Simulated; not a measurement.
Nb$_{2}$O$_{5}$:
```
CELL_PARAMETERS angstrom
      6.44735     1.91194     0.00000
     -6.44735     1.91194     0.00000
     -0.04938     0.00000     3.98262
ATOMIC_POSITIONS crystal
  Nb 0.85364 0.14636 0.93346
  Nb 0.14636 0.85364 0.06654
  O  0.85122 0.14878 0.48797
  O  0.14878 0.85122 0.51203
  O  0.00000 0.00000 0.00000
  O  0.68479 0.31521 0.00395
  O  0.31521 0.68479 0.99605
```

This is the r²SCAN-relaxed structure.

All from r²SCAN (plane waves, PAW), unless another level is named. Give the HSE06 gap on the r²SCAN cell.

3.72 eV.

Give the formation energy from the elements (no fitted shifts).

-2.85 eV/atom.

Next, the hole effective mass with spin–orbit coupling?

1.0, 2.7, 4.8 mₑ (principal values).

Next, the weight of the conduction-edge state by species (Voronoi cells)?

Nb 71 %, O 29 %.

Space group C2/m. The workflow started from a Materials Project entry (that database holds measured and hypothetical structures alike); the Crystallography Open Database copy checked does not list it. COD files the formula under space group No. 3, 15, 139, so this cell is another polymorph or a model. Whether it is the stable phase at ambient conditions was not checked. Symmetry was held in the r²SCAN relaxation; its stability against distortions is not shown here. No spin polarisation was allowed. The references are the lowest solids computed at this level, not always the standard phases (solids in place of the gases). Spin–orbit coupling is left out wherever it is not named.

Potentials: the later of the program's two PAW sets.
